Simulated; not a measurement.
# AlCu₅ and its competing phases

All numbers below come from an electronic-structure code, DFT PBE, scalar-relativistic, plane waves, PAW. All cells share a 420 eV cutoff and Γ-centred k meshes spaced at most about 0.3 Å⁻¹ (about 0.25 or finer for metals, 2π included). No spin polarisation.

Formation energies are uncorrected and refer to the elements' standard structures at the same level.

All energies are static (0 K, no zero-point motion).

The competitors are the elements and 6 reference phases of this chemical system (from databases or known types: Al2Cu, Al3Cu, Al3Cu2, Al4Cu9, AlCu, AlCu3), relaxed at the same level; other known phases may be missing.

The candidate was reached from: Al and Cu ordered on fcc sites.

```
CELL_PARAMETERS angstrom
3.01178 0.00000 0.00000
0.00000 3.01178 0.00000
0.00000 0.00000 8.20454
ATOMIC_POSITIONS crystal
Al 0.00000 0.00000 0.50000
Cu 0.00000 0.00000 0.83681
Cu 0.50000 0.50000 0.67139
Cu 0.50000 0.50000 0.32861
Cu 0.00000 0.00000 0.16319
Cu 0.50000 0.50000 0.00000
```

Task: Where does it stand against these competitors?

Result: Not stable. Its formation energy is -0.074 eV/atom. The lowest competing mixture at this composition is this:

```csv
phase,space group,source,share of atoms,ΔE_f (eV/atom)
Cu,-,element,0.3333,-0.0001
AlCu3,Pmmn (No. 59),Materials Project,0.6667,-0.192
```

The lowest database cell of Cu (-0.0001) lies slightly below the reference, hence the non-zero entry.

The mixture lies at -0.128 eV/atom, and the candidate lies 54 meV/atom above it. The candidate matches no cell in the subsets of the Crystallography Open Database and the Materials Project at hand. It is metastable at best. Whether it is a true minimum wasn't tested by phonons.
